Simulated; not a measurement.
Mg5NiSe6 and its competing phases

The calculation used DFT PBE, scalar-relativistic, plane waves, PAW. Settings: cutoff 420 eV, Γ-centred meshes spaced at most about 0.3 Å⁻¹, and about 0.25 Å⁻¹ or finer for metals (2π included), Gaussian smearing. Spin is collinear in cells that carry moments; the others ran without spin or lost their moments.

Formation energies are uncorrected and refer to the elements' standard structures at the same level.

Temperature and zero-point effects are left out. No Hubbard U is applied to the 3d shell of Ni. The reference form of Se is held partly by dispersion forces, which this level lacks. The magnetic state reached may not be the lowest.


The candidate was reached from: Mg and Ni ordered on nickel arsenide sites.

```
Mg Ni Se
1.0
     3.85368    0.00000    0.00000
    -1.92684    3.33739    0.00000
     0.00000    0.00000   18.84905
Mg Ni Se
5 1 6
Direct
  0.00000 0.00000 0.65683
  0.00000 0.00000 0.00000
  0.00000 0.00000 0.34317
  0.00000 0.00000 0.82841
  0.00000 0.00000 0.17159
  0.00000 0.00000 0.50000
  0.33333 0.66667 0.74262
  0.33333 0.66667 0.08579
  0.66667 0.33333 0.91421
  0.66667 0.33333 0.25738
  0.33333 0.66667 0.42938
  0.66667 0.33333 0.57062
```

Task: Is it stable, and against what?

Result: Not stable. Its formation energy is -1.016 eV/atom. The lowest competing mixture at this composition is this:

| phase | space group | source | share of atoms | ΔE_f (eV/atom) |
| --- | --- | --- | --- | --- |
| MgSe | P6_3mc (No. 186) | Materials Project | 0.8333 | -1.261 |
| Ni3Se2 | R32 (No. 155) | COD | 0.0694 | -0.263 |
| Ni3Se4 | Fd-3m (No. 227) | Materials Project | 0.0972 | -0.307 |

The mixture lies at -1.099 eV/atom, and the candidate lies at least 83 meV/atom above it. The candidate matches no cell in the subsets of the Crystallography Open Database and the Materials Project at hand. Whether it is a true minimum wasn't tested by phonons. It carries parallel moments up to 1.2 μB.
